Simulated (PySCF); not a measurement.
**HIPb (SMILES [I][PbH]): values from several kinds of calculation**

**Molecular properties.** Dipole moment: 4.17 D (M06-2X/def2-TZVPD, PySCF) [1]. Dipole moment: 3.24 D (PBE/def2-TZVPD, PySCF) [1]. Highest occupied level: -7.79 eV (M06-2X/def2-TZVPD, PySCF) [1]. Highest occupied level: -5.77 eV (PBE/def2-TZVPD, PySCF) [1]. Mean static polarisability: 86.3 bohr³ (M06-2X/def2-TZVPD, PySCF) [1]. Mean static polarisability: 91.2 bohr³ (PBE/def2-TZVPD, PySCF) [1]. Orbital gap: 5.42 eV (M06-2X/def2-TZVPD, PySCF) [1]. Orbital gap: 1.97 eV (PBE/def2-TZVPD, PySCF) [1].

[1] gas phase, geometry B3LYP-D3(BJ)/def2-TZVP.

Each value carries the errors of the level beside it; levels differ from row to row.
